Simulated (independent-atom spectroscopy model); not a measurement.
HoBe₁₃: electron backscattering and penetration

Material: HoBe₁₃, density 3.546 g/cm³ (from a DFT-relaxed cell). Monte Carlo simulation with 6000 electron tracks, free-atom Dirac elastic cross sections and the Joy-Luo stopping power; no straggling, secondaries or channelling.

Beam tilt 60° from the normal.

| beam (keV) | backscatter coefficient | mean exit energy / beam energy | depth holding 99 % of tracks (nm) | median deposition depth (nm) | radius holding 90 % of exits (nm) |
| --- | --- | --- | --- | --- | --- |
| 2 | 0.39 | 0.68 | 61 | 14 | 41 |
| 10 | 0.47 | 0.75 | 770 | 190 | 490 |
| 25 | 0.51 | 0.77 | 3400 | 880 | 2200 |

Run: 0.69 s of CPU time on 1 thread of Intel(R) Xeon(R) Processor @ 2.60GHz (shared host), peak memory 0.87 GiB.
